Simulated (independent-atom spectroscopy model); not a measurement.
# X-ray reflectivity of In / WO₃ / MgO

Simulated: specular X-ray reflectivity by Parratt recursion with Névot-Croce roughness and Henke factors; no beam divergence or background; θ is the grazing angle of incidence, not 2θ. Photon energy 6930.3 eV; layers from the top.

```
layer  density (g/cm³)  thickness (nm)  roughness of its top (nm)
   In             6.72            5.33                       0.39
  WO₃             6.69            38.4                       0.26
  MgO             3.58       substrate                       0.14
```

```
θ (°)  log₁₀ R
 0.08    -0.02
 0.11    -0.03
 0.14    -0.04
 0.17    -0.05
  0.2    -0.06
 0.23    -0.08
 0.26    -0.09
 0.29    -0.11
 0.32    -0.14
 0.35    -0.19
 0.38    -0.29
 0.41    -0.63
 0.44    -0.85
 0.47    -1.08
  0.5    -1.15
 0.53    -1.49
 0.56    -1.37
 0.59    -1.59
 0.62    -1.83
 0.65    -1.68
 0.68    -1.86
 0.71    -2.17
 0.74    -1.99
 0.77    -2.06
  0.8    -2.44
 0.83    -2.38
 0.86    -2.27
 0.89    -2.55
 0.92    -2.82
 0.95    -2.56
 0.98    -2.63
 1.01    -3.06
 1.04    -2.98
 1.07    -2.78
  1.1    -3.02
 1.13    -3.42
 1.16    -3.07
 1.19    -3.01
 1.22    -3.40
 1.25    -3.50
```

The reflectivity stays below one half from 0.41° on. Away from its ends the grid shows 7 minima deeper than 0.02 in log₁₀ R, and log₁₀ R is -3.5 at 1.25°. Above the critical angle this step would barely resolve the fastest fringes.
